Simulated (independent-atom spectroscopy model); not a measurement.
Model calculation of the specular X-ray reflectivity by Parratt recursion with Névot-Croce roughness and Henke factors; no beam divergence or background; θ is the grazing angle of incidence, not 2θ. Photon energy 10000 eV (λ = 1.2398 Å).

Task: A film of In lies on Si (density 2.33 g/cm³, roughness 0.36 nm). What thickness, density and surface roughness give this curve?

```tsv
θ (°)	log₁₀ R
0.1	-0.02
0.15	-0.04
0.2	-0.12
0.25	-0.26
0.3	-0.48
0.35	-0.83
0.4	-1.34
0.45	-2.13
0.5	-3.18
0.55	-2.57
0.6	-2.35
0.65	-2.38
0.7	-2.57
0.75	-2.91
0.8	-3.52
0.85	-5.21
0.9	-4.15
0.95	-3.66
1	-3.53
1.05	-3.59
1.1	-3.78
1.15	-4.13
1.2	-4.68
1.25	-5.15
1.3	-4.81
1.35	-4.57
1.4	-4.50
1.45	-4.56
1.5	-4.73
1.55	-4.98
1.6	-5.25
1.65	-5.39
1.7	-5.36
1.75	-5.31
1.8	-5.31
1.85	-5.38
1.9	-5.50
1.95	-5.65
2	-5.79
2.05	-5.87
2.1	-5.92
2.15	-5.96
2.2	-6.01
2.25	-6.09
2.3	-6.18
2.35	-6.28
2.4	-6.37
2.45	-6.45
2.5	-6.52
2.55	-6.59
```

Result: The curve was made with thickness 8.78 nm, density 6.94 g/cm³ and roughness 0.78 nm. In a fit the fringe spacing fixes the thickness, the fringe contrast, and the critical angle where the film's is the higher one, the density, and the decay at high angle the roughness. Three successive clear minima on this grid, from 0.85° to 1.65°, give λ/(2Δsin θ) ≈ 8.9 nm without a refraction correction.
